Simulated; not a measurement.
Level of theory: DFT PBE, scalar-relativistic, plane waves, PAW. All cells share a 420 eV cutoff and Γ-centred k meshes spaced about 0.3 Å⁻¹ or finer (0.25 for metals, 2π included). No spin polarisation.

A search for HfIn₄SiO₆ relaxed 22 candidates briefly (structure types from databases with the species swapped and random cells on Wyckoff sites, of up to 12 atoms; 3 more gave no result) and refined the best few, then tested the leader with random kicks.

The zero of energy is the elements' standard structures at the same level (O₂ as a molecule); no fitted shifts are applied.

Q: What did the search find?

A: Space group C2 (No. 5), monoclinic, a = 5.432 Å, b = 9.407 Å, c = 7.636 Å, β = 104.1°. Hf has 6 O at 2.13–2.14 Å, 3 Si at 3.14 Å and 3 In at 3.14 Å; In on its first site has 2 O at 2.73 Å and 6 In at 3.12–3.18 Å; around In on its second site lie 6 O at 2.23 Å, 3 Hf at 3.14 Å and 3 Si at 3.14 Å; Si has 6 O at 1.85 Å, 3 Hf at 3.14 Å and 3 In at 3.14 Å; O on its first site has 1 Si at 1.85 Å, 1 Hf at 2.13 Å, 1 In at 2.23 Å, 4 O at 2.45–2.71 Å and 1 In at 2.73 Å; 4 more sites not described. It came from a cell built on the sites of a database cell of Li4TiCrO6 (C2). The next of the refined candidates lies 203 meV/atom higher. Its energy over the elements is −1.74 eV/atom, and it has no gap on the mesh. Its phonons weren't computed. With its atoms moved at random it came back. A second, independent search ended 55 meV/atom lower, in P312 (No. 149).

```
Hf In Si O
1.0
     2.71586   -4.70357    0.00000
     2.71586    4.70357    0.00000
    -1.85643    0.00000    7.40700
Hf In Si O
1 4 1 6
Direct
  0.78835 0.21165 0.00000
  0.62175 0.37825 0.50000
  0.45502 0.54498 0.00000
  0.28407 0.71593 0.50000
  0.95814 0.04186 0.50000
  0.12168 0.87832 0.00000
  0.06219 0.11415 0.86666
  0.88585 0.93781 0.13334
  0.79490 0.53784 0.86663
  0.46216 0.20510 0.13337
  0.15352 0.62879 0.13333
  0.37121 0.84648 0.86667
```

It is the lowest that this search found, not a proven ground state; larger cells weren't tried, and a mixture of other phases may lie lower. These runs have no spin–orbit coupling, which can matter for Hf. The runs of the search kept here took about 300 CPU minutes on Intel(R) Xeon(R) Platinum 8175M CPU @ 2.50GHz (Skylake/Cascade Lake), a shared host. Some structure types and database cells were kept out of the candidates from the start, so a known form may be missing.
